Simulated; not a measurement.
Total density of states per atom from DFT-PBEsol with PAW potentials, in 0.25 eV bins, energy from the Fermi level:

(E (eV), states/eV/atom): (-7.85, 0.03); (-7.60, 0.05); (-7.35, 0.07); (-7.10, 0.09); (-6.85, 0.11); (-6.60, 0.13); (-6.35, 0.15); (-6.10, 0.23); (-5.85, 0.44); (-5.60, 0.61); (-5.35, 0.81); (-5.10, 1.28); (-4.85, 2.03); (-4.60, 1.57); (-4.35, 1.54); (-4.10, 1.80); (-3.85, 2.02); (-3.60, 1.46); (-3.35, 1.25); (-3.10, 1.79); (-2.85, 1.20); (-2.60, 1.11); (-2.35, 1.36); (-2.10, 1.66); (-1.85, 0.83); (-1.60, 0.79); (-1.35, 0.59); (-1.10, 0.50); (-0.85, 0.54); (-0.60, 0.65); (-0.35, 0.70); (-0.10, 0.69); (0.15, 0.71); (0.40, 0.70); (0.65, 1.02); (0.90, 1.44); (1.15, 1.59); (1.40, 1.37); (1.65, 1.65); (1.90, 1.42); (2.15, 1.23); (2.40, 1.13); (2.65, 1.15); (2.90, 0.95); (3.15, 0.49); (3.40, 0.38); (3.65, 0.55); (3.90, 0.52); (4.15, 0.44); (4.40, 0.41); (4.65, 0.38)

Problem. Which compound is it?
A. BAs, rock salt
B. Ir, bcc (W type)
C. NbIr, rock salt
D. Nb, bcc (W type)

Solution. C, NbIr, rock salt. Within 0.5 eV of the Fermi level: Nb 4d 62 %, Ir 5d 23 %, Ir 6s 5 %, outside the projected shells 6 %. Projections are on Löwdin-orthogonalised atomic valence shells; empty p or d shells of many metals are not among them.

Space group Fm-3m (rock salt). The start of the workflow was typed in or built on a structure type; neither database checked (COD, Materials Project) lists it. COD files the formula under space group No. 123, so this cell is another polymorph or a model. Whether it is the stable phase at ambient conditions was not checked. The PBEsol relaxation kept the symmetry of its start. At this level the phase is mechanically unstable. The run is not spin-polarised. Spin–orbit coupling is left out wherever it is not named.

Potentials: the earlier of the program's two PAW sets. The files were generated under PBE; for other functionals the program regenerates the frozen cores, and for LDA and PBEsol the local potential too.
